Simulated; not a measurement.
Given:

CuCl:
```yaml
crystal:
  lattice:
    - [0.00000, 2.72411, 2.72411]
    - [2.72411, 0.00000, 2.72411]
    - [2.72411, 2.72411, 0.00000]
  atoms:
    - { symbol: Cu, position: [0.25000, 0.25000, 0.25000] }
    - { symbol: Cl, position: [0.50000, 0.50000, 0.50000] }
```

This is the HSE06-relaxed structure.

All from plane-wave PAW HSE06, unless another level is named. Predict the band gap.

2.35 eV (direct).

What about the valence-band maximum?

at Γ.

Space group F-43m (zinc blende). Symmetry was held in the HSE06 relaxation. No spin polarisation was allowed. The hybrid was solved on a coarse mesh, the path and, where they were found, the r²SCAN edge points; its band edges are the extreme levels among these.

Potentials: the later of the program's two PAW sets.
